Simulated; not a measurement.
According to DFT-r²SCAN+D4 with PAW potentials, Cu2WSe4 in the tetragonal phase (I-42m; Cu on 4c, W on 2a, Se on 8i) relaxes to a = 5.527 Å, c = 10.880 Å. Cu has 4 nearest neighbours from 2.41 Å (tetrahedral); W has 4 nearest neighbours from 2.36 Å (tetrahedral); Se has 3 nearest neighbours from 2.36 Å (trigonal pyramidal). Against the elements it lies at -374 meV/atom, with no fitted shifts.

It is gapped at this level: 1.42 eV (indirect). The valence maximum lies at X and the conduction minimum at M. HSE06 on the same cell gives 1.99 eV. Gap from r²SCAN+D4 with spin–orbit coupling: 1.37 eV. Electrons at the band edge weigh 0.90, 0.90, 4.9 mₑ (principal values). The hole mass is 0.64, 0.77, 1.0 mₑ (principal values).

Bader charges are Cu +0.38, W +1.35, Se -0.53 e.

The first step of the workflow began from a Materials Project structure, measured or hypothetical; the Crystallography Open Database copy checked does not list it. Whether it is the stable phase at ambient conditions was not checked. The r²SCAN+D4 relaxation kept the symmetry of its start; whether a distortion lowers the energy is not shown. The run is not spin-polarised. The references are the lowest solids computed at this level, not always the standard phases. Scalar-relativistic: spin–orbit coupling is off unless named, which matters more the heavier the elements.

Potentials: the later of the program's two PAW sets.
